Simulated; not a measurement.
Ga$_{3}$Mo (Cu3Au type), relaxed and computed with several functionals (plane waves, PAW).

```json
[
 {"functional": "PBEsol", "a (Å)": "(withheld)", "ΔH_f (eV/atom)": "(withheld)", "B₀ by P(V) fit (GPa)": "(withheld)"},
 {"functional": "r²SCAN", "a (Å)": "3.923", "ΔH_f (eV/atom)": "0.18", "B₀ by P(V) fit (GPa)": "135"},
 {"functional": "PBE", "a (Å)": "3.967", "ΔH_f (eV/atom)": "0.17", "B₀ by P(V) fit (GPa)": "118"}
]
```

Task: What belongs in the gaps?

Result: 
- PBEsol, a (Å): 3.910
- PBEsol, ΔH_f (eV/atom): 0.12
- PBEsol, B₀ by P(V) fit (GPa): 136

Constructed cells (a structure type filled with these elements, in neither database checked): Ga3Mo, Cu3Au type. Unstable at this level: Ga3Mo, Cu3Au type with PBEsol. All cells were relaxed under the symmetry of their starts (and spin orders); stability against distortions was not tested throughout. Rows with no word on spin ran without spin polarisation. Scalar-relativistic: spin–orbit coupling is off unless named, which matters more the heavier the elements.

Potentials: the earlier of the program's two PAW sets. The files were generated under PBE; for other functionals the program regenerates the frozen cores, and for LDA and PBEsol the local potential too.

The program is a plane-wave DFT code.

Formation energies count from the lowest solids of the elements computed at the same level, not from gases.
